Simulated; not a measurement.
NiPt:
```yaml
crystal:
  lattice:
    - [2.70993, 0.00000, 0.00000]
    - [0.00000, 2.70993, 0.00000]
    - [0.00000, 0.00000, 3.57256]
  atoms:
    - { symbol: Ni, position: [0.50000, 0.50000, 0.50000] }
    - { symbol: Pt, position: [0.00000, 0.00000, 0.00000] }
```

Relaxed with r²SCAN. The run started spin-polarised and ended ferromagnetic.

### Question
Map the electron localisation function on the plane through (0.500, 0.500, 0.500) spanned by u = [1, 0, 0] and v = [0, 1, 1] in lattice vectors, from r²SCAN (plane waves, PAW).

### Answer
x is the fraction of u, y of v (the angle between them is 90°; rows are the nearest grid lines); atoms in the plane: Ni at (0.00, 0.00), Pt at (0.50, 0.50).
```
|98642100000124689|
|87532000000023578|
|54310000100001345|
|22100001210000122|
|00000122222100000|
|00012222222221000|
|11122222222222111|
|22222345554322222|
|22224577777542222|
|22235789998753222|
|22246899999864222|
|22246899899864222|
|22246899999864222|
|22235789998753222|
|22224577777542222|
|22222345554322222|
|11122222222222111|
|00012222222221000|
|00000122222100000|
|22100001210000122|
|54310000100001345|
|87532000000023578|
|98642100000124689|
```
Scale: ten equal steps from 0.145 (start of '0') to 0.724 (end of '9'), in the order '0123456789'; x runs from 0.000 to 1.00, y from 0.000 (bottom) to 1.00 (top).

The density is the valence pseudo-density with augmentation charge, so density and ELF within about 1 Å of a nucleus are not all-electron values.

Space group P4/mmm (L1₀ or tetragonal B2). The first step of the workflow began from a Materials Project structure, measured or hypothetical; the Crystallography Open Database copy checked does not list it. With Ni and Pt taken as one species the cell has the higher symmetry I4/mmm, so it may be an ordered model of a mixed-site phase. Whether it is the stable phase at ambient conditions was not checked. Symmetry was held in the r²SCAN relaxation; its stability against distortions is not shown here. Spin order of the final state: ferromagnetic, chosen from 5 collinear starts compared on coarse meshes (ties went to the first, and starts can fall back to one state), not a proven ground state. Other orbital occupations within this spin state were not tried. Spin–orbit coupling is left out wherever it is not named.

Potentials: the later of the program's two PAW sets.
